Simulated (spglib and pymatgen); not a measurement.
```cif
data_B2Y
_chemical_formula_sum 'Y1 B2'
_space_group_name_H-M_alt 'P6/mmm'
_space_group_IT_number 191
_space_group_name_Hall '-P 6 2'
_cell_length_a 3.30084
_cell_length_b 3.30084
_cell_length_c 3.86250
_cell_angle_alpha 90.000
_cell_angle_beta 90.000
_cell_angle_gamma 120.000
loop_
_atom_site_label
_atom_site_type_symbol
_atom_site_symmetry_multiplicity
_atom_site_Wyckoff_symbol
_atom_site_fract_x
_atom_site_fract_y
_atom_site_fract_z
_atom_site_occupancy
Y1 Y 1 a 0.00000 0.00000 0.00000 1
B1 B 2 d 0.33333 0.66667 0.50000 1
```

Question: Describe the stacking of atomic layers parallel to (001) and the surface mesh of an ideal cut.

Answer: Surface mesh 3.301 Å × 3.301 Å, angle 120.0°, area 9.44 Å². The stacking repeats (up to a lateral shift) every 3.863 Å. Layers (atoms within 0.1 Å grouped), per mesh:

```csv
layer,height (Å),atoms,gap to next (Å)
1,0.00,Y,1.93
2,1.93,B2,1.93
```

Coordinates from mp-1542 of the Materials Project (computed, not measured). By spglib and pymatgen, symprec 0.01 Å.
